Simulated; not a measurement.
NbN in space group P-6m2 (No. 187; Nb on 1a, N on 1f) at seven volumes, plane-wave PAW r²SCAN, shape and atoms relaxed at each. One row is withheld.

| V (Å³/atom) | P (GPa) |
|---|---|
| 9.883 | 37.98 |
| 10.209 | 23.28 |
| 10.535 | 10.71 |
| 10.861 | 0.00 |
| 11.187 | -9.15 |
| 11.513 | ? |
| 11.838 | -23.64 |

Fit the shown pressures and predict the withheld one.

P = (3/2)B₀(x^(7/2) − x^(5/2))[1 + (3/4)(B′ − 4)(x − 1)] with x = (V₀/V)^(2/3). Least squares on the six rows gives V₀ = 10.861 Å³/atom, B₀ = 329 GPa, B′ = 4.24. At V = 11.513, x = 0.9619 and P = -16.95 GPa. The run itself gave -16.97 GPa.

A made-up cell: these elements were put on the sites of a structure type; the Crystallography Open Database files this formula in space group No. 187, but the cells were not matched. It is not the phase usual at ambient conditions (space group No. 225). Symmetry was held in the r²SCAN relaxation; its stability against distortions is not shown here. No spin polarisation was allowed.

Potentials: the later of the program's two PAW sets.
